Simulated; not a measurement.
K$_{2}$PdF$_{6}$:
```
K2PdF6
1.0
    5.70949     0.00000     0.00000
   -2.85474     4.94456     0.00000
    0.00000     0.00000     4.61518
K Pd F
2 1 6
Direct
  0.33333   0.66667   0.71646
  0.66667   0.33333   0.28354
  0.00000   0.00000   0.00000
  0.83733   0.16267   0.77363
  0.16267   0.83733   0.22637
  0.83733   0.67466   0.77363
  0.16267   0.32534   0.22637
  0.32534   0.16267   0.77363
  0.67466   0.83733   0.22637
```

Relaxed with r²SCAN. Independent-particle spectrum: no excitons, no local fields, no scissors shift; 0.1 eV broadening; ε₁ of the summed bands alone.

Q: Tabulate the dielectric function from plane-wave PAW r²SCAN.

A: 

```csv
E (eV),ε₁ xx,ε₂ xx,ε₁ zz,ε₂ zz
0.0,2.85,0.00,2.65,0.00
0.3,2.85,0.00,2.66,0.00
0.6,2.87,0.00,2.67,0.00
0.9,2.89,0.00,2.68,0.00
1.2,2.92,0.00,2.71,0.00
1.5,2.96,0.00,2.74,0.00
1.8,3.02,0.00,2.79,0.00
2.1,3.09,0.00,2.85,0.00
2.4,3.19,0.00,2.94,0.00
2.7,3.36,0.03,3.10,0.01
3.0,3.49,0.20,3.17,0.36
3.3,3.45,0.07,3.04,0.06
3.6,3.86,0.00,3.37,0.00
3.9,4.44,0.01,3.75,0.00
4.2,5.71,0.78,4.39,0.17
4.5,6.08,2.75,5.77,0.36
4.8,3.87,4.75,4.28,7.82
5.1,1.89,2.77,-0.38,2.48
5.4,6.85,1.97,3.13,0.20
5.7,2.93,6.93,5.96,0.42
6.0,1.49,7.84,8.70,19.35
6.3,-5.16,4.34,-5.97,0.36
6.6,-1.92,0.01,-1.37,0.02
6.9,-0.52,0.01,-0.26,0.05
7.2,0.10,0.02,0.31,0.02
7.5,0.48,0.01,0.66,0.01
7.8,0.76,0.00,0.93,0.00
8.1,0.99,0.01,1.14,0.01
8.4,1.17,0.01,1.31,0.02
8.7,1.33,0.02,1.46,0.02
9.0,1.49,0.03,1.64,0.03
9.3,1.71,0.09,1.81,0.20
9.6,1.78,0.26,1.83,0.31
9.9,1.82,0.34,1.86,0.38
10.2,1.84,0.41,1.88,0.42
10.5,1.88,0.46,1.91,0.45
10.8,1.93,0.51,1.99,0.50
11.1,1.94,0.56,2.03,0.59
11.4,2.05,0.65,2.04,0.65
11.7,2.06,0.76,2.17,0.68
12.0,2.21,1.03,2.31,1.21
```

Q: From ε at 3.2 eV (xx: 3.39 + 0.18i), find n, k, the normal reflectivity and the absorption coefficient.

A: n = 1.84, k = 0.049, R = 9 %, α = 2kE/ħc = 16000 cm⁻¹.

With all bands, ε∞ without local fields is 3.08 (xx = yy), 2.88 (zz).

Space group P-3m1. The workflow started from a Materials Project entry (that database holds measured and hypothetical structures alike); the Crystallography Open Database files this formula in space group No. 164, but the cells were not matched. Whether it is the stable phase at ambient conditions was not checked. The cell was relaxed with r²SCAN under the symmetry of its start; whether a distortion lowers the energy is not shown. No spin polarisation was allowed. Scalar-relativistic: spin–orbit coupling is off unless named, which matters more the heavier the elements.

Potentials: the later of the program's two PAW sets.
